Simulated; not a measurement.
Computed properties of Te2Mo

Te$_{2}$Mo:
```yaml
crystal:
  lattice:
    - [3.50871, 0.00000, 0.00000]
    - [-1.75435, 3.03863, 0.00000]
    - [0.00000, 0.00000, 7.92641]
  atoms:
    - { symbol: Mo, position: [0.00000, 0.00000, 0.00000] }
    - { symbol: Te, position: [0.33333, 0.66667, 0.23469] }
    - { symbol: Te, position: [0.66667, 0.33333, 0.76531] }
```

Space group P-3m1 (No. 164); conventional cell a = 3.509 Å, b = 3.509 Å, c = 7.926 Å, α = 90.00°, β = 90.00°, γ = 120.00°.

Method: plane-wave PAW PBE. The cell and atoms are relaxed at this level. Other levels are named where they apply.

### Cell and energy

- Volume per atom = 28.17 Å³
- Density = 6.90 g/cm³
- Formation energy from the elements (no fitted shifts) = -0.097 eV/atom

### Electronic structure

- Electronic character: metallic (no gap)
- Density of states at the Fermi level: 0.26 states/eV per atom (mean over ±0.08 eV)

A made-up cell: these elements were put on the sites of a structure type; the Crystallography Open Database copy checked does not list it. It is not the phase usual at ambient conditions (space group No. 194). The cell was relaxed with PBE under the symmetry of its start; its stability against distortions is not shown here. The run is not spin-polarised. A crystal of weakly bound layers computed without a dispersion correction: the cell and the soft elastic constants depend strongly on that. The references are the lowest solids computed at this level, not always the standard phases. Spin–orbit coupling is left out wherever it is not named.

Potentials: the later of the program's two PAW sets.
